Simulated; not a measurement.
# Rb3ScF6 — quadrupolar parameters

The cell is a computed structure from the Materials Project (it need not be an observed phase), taken as it stands.

```
CELL_PARAMETERS angstrom
6.38076 0.00000 0.00000
0.00000 6.38076 0.00000
0.00000 0.00000 9.42759
ATOMIC_POSITIONS crystal
Rb 0.00000 0.50000 0.25000
Rb 0.00000 0.50000 0.75000
Rb 0.50000 0.00000 0.25000
Rb 0.50000 0.00000 0.75000
Rb 0.00000 0.00000 0.50000
Rb 0.50000 0.50000 0.00000
Sc 0.00000 0.00000 0.00000
Sc 0.50000 0.50000 0.50000
F 0.13663 0.28596 0.00000
F 0.86337 0.71404 0.00000
F 0.71404 0.13663 0.00000
F 0.36337 0.78596 0.50000
F 0.28596 0.86337 0.00000
F 0.63663 0.21404 0.50000
F 0.78596 0.63663 0.50000
F 0.21404 0.36337 0.50000
F 0.00000 0.00000 0.21585
F 0.00000 0.00000 0.78415
F 0.50000 0.50000 0.28415
F 0.50000 0.50000 0.71585
```

Atoms are numbered from 1 in the order listed; like atoms form one site, named after its first atom.

The numbers come from a DFT calculation (PBE, plane waves and PAW, scalar-relativistic, 420 eV cutoff, Γ-centred 3×3×3 k-points, Fermi–Dirac smearing 0.02 eV).

Conventions: |V_zz| ≥ |V_yy| ≥ |V_xx|, η = (V_xx − V_yy)/V_zz, C_Q = eQV_zz/h.

⁸⁷Rb: I = 3/2, Q = 133.5 mb; ⁴⁵Sc: I = 7/2, Q = -220.0 mb. Quadrupole moments are those of Pyykkö's year-2017 table.

```json
{"site": "Rb1", "atoms (order as listed)": "1, 2, 3, 4", "first shell": "8 F at 2.86–3.21 Å", "V_zz (10²¹ V/m²)": "5.63", "η": "0.94", "C_Q (MHz)": "18.2"}
{"site": "Rb5", "atoms (order as listed)": "5, 6", "first shell": "6 F at 2.68–2.69 Å", "V_zz (10²¹ V/m²)": "0.37", "η": "0.00", "C_Q (MHz)": "1.20"}
{"site": "Sc", "atoms (order as listed)": "7, 8", "first shell": "6 F at 2.02–2.03 Å", "V_zz (10²¹ V/m²)": "0.60", "η": "0.00", "C_Q (MHz)": "-3.22"}
{"site": "F9", "atoms (order as listed)": "9, 10, 11, 12, 13, 14, …", "first shell": "1 Sc at 2.02 Å; also 3 Rb at 2.69–2.86 Å", "V_zz (10²¹ V/m²)": "1.98", "η": "0.53", "C_Q (MHz)": "–"}
{"site": "F17", "atoms (order as listed)": "17, 18, 19, 20", "first shell": "1 Sc at 2.03 Å; also 5 Rb at 2.68–3.21 Å", "V_zz (10²¹ V/m²)": "1.52", "η": "0.00", "C_Q (MHz)": "–"}
```

An axis of threefold or higher order runs through Rb5, Sc and F17, so V_zz lies along it and η is zero. At F9 V_zz points along its bond to Sc (within 1°).

F has no stable isotope with a ground-state quadrupole moment in the table, so no C_Q is given.

Without spin–orbit coupling (the program notes it for Rb) the gradients can shift by some per cent, and by up to a factor of two, as the program warns. Where η is near 1 the sign of V_zz means little.

Hardware: 1 thread of Arm Neoverse V2 (aarch64; 8 cores open to the job, memory cap 2.5 GiB, no GPU), a shared host with a load of 0.8 a core. Wall time 23 s, CPU time 23 s, peak memory 0.68 GiB.
